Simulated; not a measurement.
AcS (PbO-type structure)

Level of theory: DFT, PBE, scalar-relativistic, no spin polarisation; plane waves to 600 eV with PAW datasets, 8×8×6 k-mesh, Gaussian smearing of 0.05 eV. The datasets are the program's generated set soft_2.

```yaml
crystal:
  lattice:
    - [5.07574, 0.00000, 0.00000]
    - [0.00000, 5.07574, 0.00000]
    - [0.00000, 0.00000, 6.66577]
  atoms:
    - { symbol: Ac, position: [0.50000, 0.00000, 0.21645] }
    - { symbol: Ac, position: [0.00000, 0.50000, 0.78355] }
    - { symbol: S, position: [0.00000, 0.00000, 0.00000] }
    - { symbol: S, position: [0.50000, 0.50000, 0.00000] }
```

This is a trial structure made by placing the elements on a prototype's sites, so it needn't be the stable form.

The geometry was relaxed with PBE and stays fixed; the gap of the first row includes a band path, the others are on their meshes. A negative pressure means that the level wants a smaller cell.

```
level  k-mesh  gap (eV)  P (GPa)  f electrons (Löwdin)  rough cost (core-min)
  PBE   8×8×6     metal      0.0                  0.41                      –
```

(1) What do the gap and the pressure become under PBEsol (8×8×6)?

Answer:

(1) Gap zero (metallic), pressure -1.6 GPa; cost of the order of 100 core-seconds.

**Reading the ladder.**

To first order a pressure P at this geometry moves the equilibrium volume by ΔV/V ≈ P/B0, with B0 = 19.7 GPa from PBE's equation of state: PBEsol −1.57/19.7 = −8.0 %, about 39.5 Å³/atom (from 42.93). These are estimates, not relaxations, and those over 6 % overshoot where the cell shrinks, since it stiffens.

No row holds spin–orbit coupling, which matters for elements this heavy.

Pressures are a third of the stress tensor's trace; costs are rough, on shared cores.
